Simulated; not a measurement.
**How far is this PtI4 from the hull?**

These are results of an electronic-structure code, DFT PBE, scalar-relativistic, plane waves, PAW, not measurements. All cells share a 420 eV cutoff and Γ-centred k meshes spaced about 0.3 Å⁻¹ or finer (0.25 for metals, 2π included). No spin polarisation.

The zero of energy is the elements' standard structures at the same level; no fitted shifts are applied.

These are static total energies at zero pressure. Weakly bound directions are ill-defined at this level, which has no dispersion term (Pbca), and this can change margins and order among such cells. Spin–orbit coupling, which can matter for I and Pt, is left out. The reference form of I is held partly by dispersion forces, which this level lacks.

The competitors are the elements and 4 reference phases of this chemical system (from databases or known types: Pt3I8, PtI2, PtI3, PtI4), relaxed at the same level; other known phases may be missing.

The candidate was reached from: Pd4S type (P-42_1c), changed on relaxing.

```yaml
crystal:
  lattice:
    - [7.83276, 0.00000, 0.00000]
    - [0.00000, 7.83276, 0.00000]
    - [0.00000, 0.00000, 6.58562]
  atoms:
    - { symbol: Pt, position: [0.50000, 0.50000, 0.50000] }
    - { symbol: Pt, position: [0.00000, 0.00000, 0.00000] }
    - { symbol: I, position: [0.81570, 0.28130, 0.00000] }
    - { symbol: I, position: [0.78130, 0.31570, 0.50000] }
    - { symbol: I, position: [0.21870, 0.68430, 0.50000] }
    - { symbol: I, position: [0.71870, 0.81570, 0.00000] }
    - { symbol: I, position: [0.31570, 0.21870, 0.50000] }
    - { symbol: I, position: [0.68430, 0.78130, 0.50000] }
    - { symbol: I, position: [0.18430, 0.71870, 0.00000] }
    - { symbol: I, position: [0.28130, 0.18430, 0.00000] }
```

Task: Where does it stand against these competitors?

Result: Not the lowest form: another structure of the same formula lies lower. Its formation energy is -0.027 eV/atom. The lowest competing phase at this composition is this:

```
phase    space group             source  share of atoms  ΔE_f (eV/atom)
 PtI4  Pbca (No. 61)  Materials Project          1.0000          -0.139
```

The candidate lies 112 meV/atom above this phase. The candidate matches no cell in the subsets of the Crystallography Open Database and the Materials Project at hand. It is metastable at best. Phonons aren't part of this comparison.
